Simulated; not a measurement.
A: Re$_{2}$C (space group P6_3/mmc), a = b = 2.8338 Å, c = 9.8281 Å, α = β = 90.00°, γ = 120.00°
B: SrRuO3 (space group I4/mcm), a = b = 5.482 Å, c = 7.903 Å, α = β = γ = 90.00°
C: GaAs (space group P4/mmm), a = b = 2.672 Å, c = 5.348 Å, α = β = γ = 90.00°
D: Ru5Si3 (space group Pbam), a = 5.205 Å, b = 9.770 Å, c = 4.012 Å, α = β = γ = 90.00°
E: ZrGe$_{2}$ (space group Cmcm), a = 3.795 Å, b = 14.917 Å, c = 3.764 Å, α = β = γ = 90.00°

Scan: energy against volume (even scaling of the relaxed cell, symmetry kept). One method and one kind of scan serve all of them; meshes and ranges differ. All were relaxed with their symmetry unable to fall. Re2C is run without spin polarisation. Relaxed SrRuO3 ends ferromagnetic. Ru5Si3 is run without spin polarisation. Spin-orbit coupling is left out. SrRuO3 is run spin-polarised and with no Hubbard U. The relaxation of GaAs began in Pmm2 and ended in this group. This structure of GaAs comes from the Materials Project and wasn't matched to a measured cell, so whether it has been observed is unchecked; the measured ambient cells at hand have space group No. 216. This structure of Re2C comes from the Materials Project and wasn't matched to a measured cell, so whether it has been observed is unchecked. This structure of Ru5Si3 comes from the Materials Project and wasn't matched to a measured cell, so whether it has been observed is unchecked. This structure of SrRuO3 comes from the Materials Project and wasn't matched to a measured cell, so whether it has been observed is unchecked; the measured ambient cells at hand have space group No. 62. ZrGe2 is run without spin polarisation. Other magnetic orders were not checked, so this need not be the ground state. (This holds for the magnetic or f-shell members.)

Task: Put the candidates in order of bulk modulus at fixed cell shape (fitted), lowest first, for PBEsol (plane waves to 420 eV, PAW, scalar-relativistic).

Result: C (74.5 GPa), E (121 GPa), B (184 GPa), D (277 GPa), A (430 GPa)

(A scan under strain: stresses follow from slopes of the energy per volume, elastic moduli from its curvatures.)
